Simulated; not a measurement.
According to LDA (plane waves, PAW), YAs in the rock salt structure (Fm-3m) relaxes to a = 5.696 Å. Y has 6 nearest neighbours from 2.85 Å (octahedral); As has 6 nearest neighbours from 2.85 Å (octahedral). Against the elements it lies at -1628 meV/atom, with no fitted shifts.

Electronic character: metallic (no gap).

The bulk modulus is 87.9 GPa. The relaxed-ion elastic constants in GPa are C11 = 214, C12 = 24.7, C44 = 40.2. The elastic constants imply a Debye temperature near 361 K. The highest mode at Γ lies at 195 cm⁻¹.

The workflow started from a Materials Project entry (that database holds measured and hypothetical structures alike); the Crystallography Open Database files this formula in space group No. 225, but the cells were not matched. Its standing as an ambient phase is unchecked. The cell was relaxed with LDA under the symmetry of its start; of distortions, only those at the zone centre were tested. No spin polarisation was allowed. As this level gives no gap, shear constants depend on the k-mesh and smearing (Fermi–Dirac, 0.1 eV here). As this level gives no gap, phonon frequencies hold no LO–TO term and depend on the k-mesh and smearing (Fermi–Dirac, 0.1 eV here). The references are the lowest solids computed at this level, not always the standard phases. Spin–orbit coupling is left out wherever it is not named.

Potentials: the later of the program's two PAW sets.
